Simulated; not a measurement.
Given:

K$_{4}$Br$_{2}$O:
```
K4Br2O
1.0
   -2.57082     2.57082     8.26215
    2.57082    -2.57082     8.26215
    2.57082     2.57082    -8.26215
K Br O
4 2 1
Direct
  0.15439   0.15439   0.00000
  0.84561   0.84561   0.00000
  0.50000   0.00000   0.50000
  0.00000   0.50000   0.50000
  0.35594   0.35594   0.00000
  0.64406   0.64406   0.00000
  0.00000   0.00000   0.00000
```

This is the r²SCAN-relaxed structure. Cartesian axes are those of the cell as given.

Problem. All from r²SCAN in a plane-wave PAW code, unless another level is named. Give the HSE06 gap on the r²SCAN cell.

Solution. 2.19 eV.

Problem. Next, the hole effective mass with spin–orbit coupling?

Solution. 1.1, 1.1, 22 mₑ (principal values).

Problem. What about the hole effective mass, band 2 of 2 at the edge?

Solution. 0.61 along x, 23 along z (mₑ).

Problem. What about the hole effective mass, band 1 of 2 at the edge?

Solution. 4.8 along x, 23 along z (mₑ).

Space group I4/mmm. The first step of the workflow began from a Materials Project structure, measured or hypothetical; the Crystallography Open Database files this formula in space group No. 139, but the cells were not matched. Its standing as an ambient phase is unchecked. Symmetry was held in the r²SCAN relaxation; its stability against distortions is not shown here. Spin–orbit coupling is left out wherever it is not named.

Potentials: the later of the program's two PAW sets.
